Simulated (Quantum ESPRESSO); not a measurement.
```
WSe2
1.0
    3.27127     0.00000     0.00000
   -1.63563     2.83300     0.00000
    0.00000     0.00000    16.30000
Se W
2 1
Direct
  0.00000   0.00000   0.89737
  0.00000   0.00000   0.10263
  0.33333   0.66667   0.00000
```

The layer was cut from Materials Project entry mp-1821 and relaxed with PBEsol in a cell 16.3 Å high, with the Coulomb interaction truncated along z.

**Question.** What does PBE (stringent potentials; pw.x of Quantum ESPRESSO, ONCV potentials, scalar-relativistic) give for the electronic structure near the Fermi level?

**Answer.** The PBE gap is 1.69 eV and nearly direct: the edges lie at K and 46 % of the way from K to Γ, the smallest direct gap within 0.02 eV of it. Another conduction extremum on the path lies within 0.02 eV, too close to call. The valence-band maximum lies 5.05 eV below the vacuum level. Spin-orbit coupling is left out, which matters for elements this heavy: edges can move by tenths of an eV.
